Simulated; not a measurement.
LaN in space group P4/nmm (No. 129; La on 2c, N on 2a) at seven volumes, PBEsol in a plane-wave PAW code, shape and atoms relaxed at each. One row is withheld.

| V (Å³/atom) | P (GPa) | gap on the k-mesh (eV) |
|---|---|---|
| 15.834 | 7.41 | 0.81 |
| 16.356 | 4.38 | 1.00 |
| 16.878 | 1.92 | 1.17 |
| 17.400 | 0.00 | 1.34 |
| 17.922 | -1.48 | 1.51 |
| 18.444 | ? | ? |
| 18.966 | -3.42 | 1.52 |

Question: Fit the shown pressures and predict the withheld one.

Answer: P = (3/2)B₀(x^(7/2) − x^(5/2))[1 + (3/4)(B′ − 4)(x − 1)] with x = (V₀/V)^(2/3). Least squares on the six rows gives V₀ = 17.404 Å³/atom, B₀ = 55.6 GPa, B′ = 7.49. At V = 18.444, x = 0.9620 and P = -2.59 GPa. The run itself gave -2.60 GPa.

Question: Do the same for the gap.

Answer: A parabola in y = ln(V/V₀) gives E_g = 1.35 + (4.0)y + (-21)y² eV; at y = 0.0580 that is 1.51 eV. The run gave 1.67 eV, so one smooth curve does not hold; the edges may move to other bands or points.

The workflow started from a Materials Project entry (that database holds measured and hypothetical structures alike); the Crystallography Open Database copy checked does not list it. COD files the formula under space group No. 225, so this cell is another polymorph or a model. Whether it is the stable phase at ambient conditions was not checked. The PBEsol relaxation kept the symmetry of its start. At this level the phase is mechanically unstable. Spin–orbit coupling is left out wherever it is not named.

Potentials: the later of the program's two PAW sets.
